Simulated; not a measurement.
HfSiO4 (zircon type, space group I4_1/amd)

```cif
data_Hf2O8Si2
_chemical_formula_sum 'O8 Si2 Hf2'
_space_group_name_H-M_alt 'P 1'
_space_group_IT_number 1
_cell_length_a 5.57888
_cell_length_b 5.57888
_cell_length_c 5.57888
_cell_angle_alpha 106.890
_cell_angle_beta 106.890
_cell_angle_gamma 114.768
loop_
_space_group_symop_operation_xyz
  'x, y, z'
loop_
_atom_site_label
_atom_site_type_symbol
_atom_site_fract_x
_atom_site_fract_y
_atom_site_fract_z
_atom_site_occupancy
O1 O 0.13473 0.31892 0.81581 1
O2 O 0.61527 0.93108 0.68419 1
O3 O 0.24689 0.93108 0.31581 1
O4 O 0.50311 0.31892 0.18419 1
O5 O 0.68108 0.86527 0.18419 1
O6 O 0.06892 0.75311 0.68419 1
O7 O 0.06892 0.38473 0.31581 1
O8 O 0.68108 0.49689 0.81581 1
Si1 Si 0.50000 0.50000 0.00000 1
Si2 Si 0.25000 0.75000 0.50000 1
Hf1 Hf 0.75000 0.25000 0.50000 1
Hf2 Hf 0.00000 0.00000 0.00000 1
```

This relaxed cell (volume V₀) is scaled evenly in all directions, its shape held. The atoms relax within the cell's symmetry.

Calculation: PBE (plane waves to 420 eV, PAW, scalar-relativistic). k mesh 6×6×6 (Γ-centred), Fermi-Dirac smearing 0.05 eV. E stands for the smeared free energy. With the shape held, the modulus is that of even scaling; a crystal free to change shape is softer. HfSiO4 is run without spin polarisation. HfSiO4 was relaxed with its symmetry unable to fall. Relaxed HfSiO4 has the space group of a phase filed in the COD or a table of measured cells, and wasn't matched to it further. Spin-orbit coupling is left out, though Hf is heavy. ΔE is measured from the relaxed starting cell.

```
V (Å³/atom)  ΔE (meV/atom)
-----------  -------------
9.960                 90.2
10.181                55.5
10.403                30.0
10.624                12.9
10.845                 3.1
11.067                 0.0
11.288                 2.9
11.509                11.1
11.731                24.1
11.952                41.4
12.173                62.5
```

Problem. What is the fitted pressure derivative B₀′?

Solution. 4.5.

Problem. What bulk modulus at fixed cell shape B₀ follows from a third-order Birch-Murnaghan fit?

Solution. 215 GPa. Check by three points about V = 11.067 Å³/atom, step 0.221: d²E/dV² ≈ (3.1 − 2·0.0 + 2.9) meV / 0.221² = 0.122 eV/Å⁶, and V·d²E/dV² × 160.2 = 217 GPa.

(A scan under strain: stresses follow from slopes of the energy per volume, elastic moduli from its curvatures.)
